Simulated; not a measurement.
SrZrO3:
Space group R3c, hexagonal axes (No. 161); a = 5.8056 Å, b = 5.8056 Å, c = 14.1271 Å, α = 90.00°, β = 90.00°, γ = 120.00°

| atom | site | symmetry | x | y | z |
|---|---|---|---|---|---|
| Sr | 6a | 3. | 0.0000 | 0.0000 | 0.2670 |
| Zr | 6a | 3. | 0.0000 | 0.0000 | 0.0116 |
| O | 18b | 1 | 0.0987 | 0.3375 | 0.0906 |
(The calculation used a cell of 10 atoms; values per cell refer to that cell.)

Relaxed with PBEsol. The unnamed program at the PBEsol level (PAW) gives a gap of 3.76 eV.

Question: What gap does HSE06 give on the same cell (PAW)?

Answer: 5.37 eV, 1.61 eV more. The hybrid was solved on a coarser mesh and at special points; its gap is the smallest among all of these.

```
k   v1 PBEsol  c1 PBEsol  v1 HSE06  c1 HSE06
--  ---------  ---------  --------  --------
Γ       -0.06       3.76     -0.12      5.37
T       -0.53       5.38       ___       ___
L       -0.29       5.18       ___       ___
F        0.00       4.07       ___       ___
S0      -0.07       4.54     -0.09      6.20
H0      -0.32       4.92       ___       ___
```

Question: Top valence (v1) and lowest conduction level (c1) in eV from each method's valence maximum (which need not be a listed point): supply the withheld HSE06 values.

Answer: 
- T, v1 HSE06: -0.59
- T, c1 HSE06: 7.09
- L, v1 HSE06: -0.31
- L, c1 HSE06: 6.88
- H0, v1 HSE06: -0.34
- H0, c1 HSE06: 6.58
- F, v1 HSE06: 0.00
- F, c1 HSE06: 5.72

Cost on shared cores: the PBEsol run (SCF on a 6×6×6 mesh, then bands and DOS) around 2.9 core-minutes (rough), the HSE06 run (SCF on 4×4×4, then a few points) around 5 core-minutes (rough); the tasks are unlike.

The start of the workflow was typed in or built on a structure type; neither database checked (COD, Materials Project) lists it. COD files the formula under space group No. 62, 63, 221, so this cell is another polymorph or a model. Its standing as an ambient phase is unchecked. The cell was relaxed with PBEsol under the symmetry of its start; phonons on a q-mesh show no instability. No spin polarisation was allowed. Scalar-relativistic: spin–orbit coupling is off unless named, which matters more the heavier the elements.

Potentials: the earlier of the program's two PAW sets. The files were generated under PBE; for other functionals the program regenerates the frozen cores, and for LDA and PBEsol the local potential too.
